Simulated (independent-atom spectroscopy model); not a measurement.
**X-ray reflectivity of GaN / Si**

Model calculation of the specular X-ray reflectivity by Parratt recursion with Névot-Croce roughness and Henke factors; no beam divergence or background; θ is the grazing angle of incidence, not 2θ. Photon energy 17479.3 eV; layers from the top.

```
layer  density (g/cm³)  thickness (nm)  roughness of its top (nm)
  GaN             5.52            2.13                       0.71
   Si             2.33       substrate                        0.4
```

(θ (°), log₁₀ R): (0.100, -0.05), (0.150, -1.25), (0.200, -1.68), (0.250, -1.99), (0.300, -2.26), (0.350, -2.50), (0.400, -2.75), (0.450, -2.99), (0.500, -3.24), (0.550, -3.50), (0.600, -3.77), (0.650, -4.07), (0.700, -4.38), (0.750, -4.73), (0.800, -5.10), (0.850, -5.48), (0.900, -5.81), (0.950, -6.00), (1.000, -6.06), (1.050, -6.08), (1.100, -6.12), (1.150, -6.19), (1.200, -6.29), (1.250, -6.40), (1.300, -6.54), (1.350, -6.69), (1.400, -6.85), (1.450, -7.01), (1.500, -7.18), (1.550, -7.35), (1.600, -7.53), (1.650, -7.70), (1.700, -7.87), (1.750, -8.03), (1.800, -8.20), (1.850, -8.37), (1.900, -8.54), (1.950, -8.71), (2.000, -8.89)

The reflectivity stays below one half from 0.15° on. Away from its ends the grid shows no minima deeper than 0.02 in log₁₀ R, and log₁₀ R is -8.9 at 2°.
